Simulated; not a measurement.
Au:
```yaml
crystal:
  lattice:
    - [4.47463, 0.00000, 0.00000]
    - [-2.23732, 3.87515, 0.00000]
    - [0.00000, 0.00000, 26.00000]
  atoms:
    - { symbol: Au, position: [0.33333, 0.66667, 0.50000] }
    - { symbol: Au, position: [0.66667, 0.33333, 0.50000] }
```
Free-standing layer in the xy plane with vacuum along z and no interaction between images.

Relaxed with PBE.

Problem. All from PBE (plane waves, PAW), unless another level is named. Give the electronic character.

Solution. metallic.

Problem. Give the work function.

Solution. 5.84 eV.

Space group P6/mmm (flat honeycomb-type). The layer was typed in or built on a layer type; whether it exists free-standing was not checked. It is flat by the symmetry kept. The cell was relaxed with PBE under the symmetry of its start; its stability against distortions is not shown here. Spin–orbit coupling is left out wherever it is not named.

Potentials: the later of the program's two PAW sets.
